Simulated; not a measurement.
**SnGeSe$_{2}$: computed properties**

These are results of DFT PBE, scalar-relativistic, plane waves, PAW, not measurements.

Settings: cutoff 420 eV, Γ-centred mesh 12×12×8 on the computed 4-atom cell, Gaussian smearing of 0.10 eV; no spin polarisation.

The structure is relaxed at this level of theory with its symmetry kept, and needn't be the ground state of this composition.

Space group P4/mmm (No. 123), tetragonal, a = 4.157 Å, c = 5.877 Å. Around Sn lie 6 Se at 2.94 Å; around Ge lie 6 Se at 2.94 Å; Se on its first site is surrounded by 2 Ge at 2.94 Å and 4 Sn at 2.94 Å; Se on its second site is surrounded by 2 Sn at 2.94 Å and 4 Ge at 2.94 Å.

* Volume per atom: 25.40 Å³
* Formation energy from the elements' standard states (uncorrected): -0.288 eV/atom
* Kohn–Sham band gap: none (metal)
* Density of states at the Fermi level: 0.1 states/eV per cell
* Orbital (Löwdin) character within 0.5 eV of the Fermi level: Ge 4p 39 %, Se 4p 24 %, Sn 5p 15 %, Sn 5s 11 %, Se 4s 7 %
* Bader charge by site (e): Sn (1 in the cell) 0.89, Ge (1 in the cell) 0.67, Se (1 in the cell) -0.80, Se (1 in the cell) -0.76

Another cell of SnGeSe2 relaxed alike, in P2_1/m, lies 34 meV/atom lower, so this cell isn't the stable form at this level.

The cell was found from a structure generator's guess, not taken from experiment. Löwdin shares on free-atom orbitals overweight diffuse shells.

Wall-clock times, where recorded: PBE single point (4 atoms), 91 s; PBE cell relaxation (2 runs, 4 to 8 atoms), 2.1 to 7.5 min each. They ran on one thread of Intel Xeon Platinum 8488C (Sapphire Rapids). The times give a sense of scale, and aren't a controlled comparison. The hosts were shared, so the times are rough. The program was a development build.
